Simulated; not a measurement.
HfS$_{2}$:
Space group P-3m1 (No. 164); a = 3.5567 Å, b = 3.5567 Å, c = 5.6803 Å, α = 90.00°, β = 90.00°, γ = 120.00°

| atom | site | symmetry | x | y | z |
|---|---|---|---|---|---|
| Hf | 1a | -3m. | 0.0000 | 0.0000 | 0.0000 |
| S | 2d | 3m. | 0.3333 | 0.6667 | 0.2545 |

Relaxed with LDA.

### Question
Decompose the optical modes at the zone centre into irreducible representations, and say which are infrared and Raman allowed.

### Answer
Point group -3m: Γ_opt = A1g + A2u + Eg + Eu. Infrared: A2u, Eu. Raman: A1g, Eg.

### Question
Assign frequencies (DFPT, DFT-LDA with PAW potentials; without the LO–TO term).

### Answer
Eu 152, Eg 263, A2u 306, A1g 333 cm⁻¹.

The LDA relaxation kept the symmetry of its start; phonons on a q-mesh show no instability. The run is not spin-polarised. A crystal of weakly bound layers computed without a dispersion correction: the cell and the soft elastic constants depend strongly on that. Spin–orbit coupling is left out wherever it is not named.

Potentials: the later of the program's two PAW sets.
